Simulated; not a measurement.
With PBEsol (plane waves, PAW), CaO in the zinc blende structure (F-43m) relaxes to a = 5.179 Å. Ca has 4 nearest neighbours from 2.24 Å (tetrahedral); O has 4 nearest neighbours from 2.24 Å (tetrahedral). Against the elements it lies at -2.79 eV/atom, with no fitted shifts.

The Kohn–Sham gap is 3.27 eV (indirect). The valence maximum lies at W and the conduction minimum at Γ. HSE06 on the same cell gives 4.81 eV. The electron mass is 0.42 mₑ (isotropic).

An equation-of-state fit gives a bulk modulus of 818 kbar. The relaxed-ion elastic constants in GPa are C11 = 92.1, C12 = 76.7, C44 = 37.1. The elastic constants imply a Debye temperature near 355 K. Perturbation theory gives ε∞ = 3.34. Letting the ions move raises it to ε0 = 7.07. Born charges are Ca +2.09, O -2.09 e. The phonon dispersion is stable (no imaginary branch). Without the LO–TO term the highest mode at Γ lies at 381 cm^-1.

The start of the workflow was typed in or built on a structure type; neither database checked (COD, Materials Project) lists it. It is not the phase usual at ambient conditions (space group No. 225). The cell was relaxed with PBEsol under the symmetry of its start. The references are the lowest solids computed at this level, not always the standard phases (solids in place of the gases).

Potentials: the earlier of the program's two PAW sets. The files were generated under PBE; for other functionals the program regenerates the frozen cores, and for LDA and PBEsol the local potential too.
